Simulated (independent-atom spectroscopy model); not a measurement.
## Angle-resolved photoemission from 0.96 nm Be on Si

Model calculation of the angle-resolved photoelectron peak ratio of a uniform film on a substrate, with effective attenuation lengths from TPP-2M inelastic mean free paths (nominal band gaps) corrected for elastic scattering by the single-scattering albedo, Dirac-Hartree-Slater cross sections, magic-angle geometry in the dipole approximation. Angles are from the surface normal. Film Be (1.76 g/cm³) on Si (2.33 g/cm³), photon energy 1486.7 eV, peaks Be 1s (film) and Si 2s (substrate).

Attenuation lengths: 3.09 nm for the film peak in the film, 3.02 nm for the substrate peak in the film and 2.75 nm in the substrate.

The ratio is R = R∞·[1 − exp(−d/(L_f cos θ))]/exp(−d/(L_s cos θ)), with L_f and L_s the first two lengths and R∞ = 0.5359 the ratio of the bulk signals, which holds the third.

```
emission angle (°)  film/substrate ratio
                 0                 0.197
                10                 0.200
                20                 0.212
                30                 0.233
                40                 0.271
                45                 0.299
                50                 0.337
                55                 0.390
```
